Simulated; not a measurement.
**Relaxation of KInNi**

Level of theory: DFT PBE, scalar-relativistic, plane waves, PAW. Settings: 420 eV cutoff, 12×12×14 k-mesh, Gaussian smearing of 0.10 eV, no spin polarisation.

What was changed in LiInPt: Li → K, Pt → Ni on all its sites, cell and atoms relaxed.

Input:

```yaml
crystal:
  lattice:
    - [4.8988457483, 0.0, 0.0]
    - [-2.4494228742, 4.2425248673, 0.0]
    - [0.0, 0.0, 3.1924900856]
  atoms:
    - { symbol: K, position: [0.0, 0.0, 0.0] }
    - { symbol: In, position: [0.3333333333, 0.6666666667, 0.5] }
    - { symbol: Ni, position: [0.6666666667, 0.3333333333, 0.0] }
basis:
  ecutwfc: 420
kpoints:
  mp_grid: { grid: [12, 12, 14] }
hamiltonian:
  xc: pbe
scf:
  occupations: { method: gaussian, width: 0.1 }
output:
  forces: true
  stress: true
  eigenvalues: true
relax:
  adjacent_minimum: "off"
  f_tol: 0.01
  max_steps: 60
  cell: { stress_tol: 0.1 }
```

F is the free energy. Steps run on the plane waves of an earlier cell, but the last one, and at times one on the way, on a freshly chosen basis, so a repeated geometry can differ a little in energy.

Steps:

```
step F − F(1) (eV) largest force component (eV/Å) V (Å³/atom) P (GPa)
   1         0.0000                           0.000       22.117     1.74
   2        -0.1517                           0.000       22.583     0.37
   3        -0.1786                           0.000       22.382     0.71
   4        -0.1836                           0.000       22.889    -0.09
   5        -0.1845                           0.000       22.802     0.01
   6        -0.1849                           0.000       22.802     0.03
```

Relaxed structure:

```xyz
3
Lattice="5.1917 0.0000 0.0000 -2.5959 4.4962 0.0000 0.0000 0.0000 2.9305" Properties=species:S:1:pos:R:3 pbc="T T T"
K     0.0000    0.0000    0.0000
In    0.0000    2.9974    1.4652
Ni    2.5959    1.4987    0.0000
```

The structure is hexagonal, space group P-6m2 (No. 187). Conventional cell: a = 5.192 Å, b = 5.192 Å, c = 2.930 Å, α = 90.00°, β = 90.00°, γ = 120.00°. K (site symmetry -6m2) is surrounded by 2 K at 2.93 Å and 3 Ni at 3.00 Å and 6 In at 3.34 Å. In (site symmetry -6m2) has 2 In at 2.93 Å and 6 K at 3.34 Å and 6 Ni at 3.34 Å as nearest neighbours. Ni (site symmetry -6m2) has 2 Ni at 2.93 Å and 3 K at 3.00 Å and 6 In at 3.34 Å as nearest neighbours.

The run converged. The run took roughly 5 core-minutes.